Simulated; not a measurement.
A starting guess for Ru:

```xyz
4
Lattice="2.7000 0.0000 0.0000 -1.3500 2.3383 0.0000 0.0000 0.0000 8.8182" Properties=species:S:1:pos:R:3 pbc="T T T"
Ru     0.0000     0.0000     0.0000
Ru     1.3500     0.7794     2.2045
Ru     0.0000     0.0000     4.4091
Ru     0.0000     1.5588     6.6136
```

Task: What pressure does PBEsol in a plane-wave PAW code find here?

Result: -12.5 GPa.

Task: Cell and atoms are relaxed under the start's symmetry. What changes?

Result: The volume shrinks by 3.9 % and the energy changes by -26 meV/atom; space group P6_3/mmc. Structure at the end of this first relaxation, on a coarse k-mesh:
```xyz
4
Lattice="2.6788 0.0000 0.0000 -1.3394 2.3199 0.0000 0.0000 0.0000 8.6071" Properties=species:S:1:pos:R:3 pbc="T T T"
Ru     0.0000     0.0000     0.0000
Ru     1.3394     0.7733     2.1518
Ru     0.0000     0.0000     4.3036
Ru     0.0000     1.5466     6.4554
```

The start of the workflow was typed in or built on a structure type. Its sites differ from those of the usual phase in this space group: another stacking or structure type. The cell was relaxed with PBEsol under the symmetry of its start; whether a distortion lowers the energy is not shown. No spin polarisation was allowed.

Potentials: the earlier of the program's two PAW sets. The files were generated under PBE; for other functionals the program regenerates the frozen cores, and for LDA and PBEsol the local potential too.
